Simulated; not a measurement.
Is this In₃P stable against decomposition?

These are results of an electronic-structure code, DFT PBE, scalar-relativistic, plane waves, PAW, not measurements. Settings: cutoff 420 eV, Γ-centred meshes spaced at most about 0.3 Å⁻¹, and about 0.25 Å⁻¹ or finer for metals (2π included), Gaussian smearing. No spin polarisation.

The zero of energy is the elements' standard structures at the same level; no fitted shifts are applied. The references include black phosphorus.

These are static total energies at zero pressure. The reference form of P is held partly by dispersion forces, which this level lacks.

The competitors are the elements and 2 reference phases of this chemical system (from databases or known types: InP, InP3), relaxed at the same level; other known phases may be missing.

The candidate was reached from: random cell.

```xyz
4
Lattice="0.0000 3.6617 3.6617 3.6617 0.0000 3.6617 3.6617 3.6617 0.0000" Properties=species:S:1:pos:R:3 pbc="T T T"
In    1.8308    1.8308    1.8308
In    0.0000    0.0000    0.0000
In    5.4925    5.4925    5.4925
P     3.6617    3.6617    3.6617
```

Q: Where does it stand against these competitors?

A: Not stable. Its formation energy is 0.233 eV/atom. The lowest competing mixture at this composition is this:

| phase | space group | source | share of atoms | ΔE_f (eV/atom) |
| --- | --- | --- | --- | --- |
| In | - | element | 0.5000 | -0.0017 |
| InP | F-43m (No. 216) | Materials Project | 0.5000 | -0.245 |

The lowest database cell of In (-0.0017) lies slightly below the reference, hence the non-zero entry.

The mixture lies at -0.123 eV/atom, and the candidate lies 0.36 eV/atom above it. The candidate matches no cell in the subsets of the Crystallography Open Database and the Materials Project at hand. The margin is far too high for a likely synthesis. It has the BiF3 (D0_3) type.
